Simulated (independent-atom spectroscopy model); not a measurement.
Ion backscattering of Li₄Ti₃Mn₂Nb₃O₁₆

Material: Li₄Ti₃Mn₂Nb₃O₁₆, density 4.192 g/cm³ (from a DFT-relaxed cell). Simulated ion backscattering from a thin film (Rutherford cross sections with L'Ecuyer screening, mean atomic weights, no energy loss or resonances); ideal resolution, and atoms about as light as the ion give no peak.

Conditions: 1 MeV ⁴He ions, scattering angle 165°.

```
energy (keV)  assignment  relative intensity  kinematic factor  cross section (b/sr)
          75          Li                0.33            0.0750                0.0220
         366           O                18.2            0.3659                 0.302
         719          Ti                28.7            0.7192                  2.54
         751          Mn                24.8            0.7505                  3.29
         844          Nb               100.0            0.8441                  8.86
```
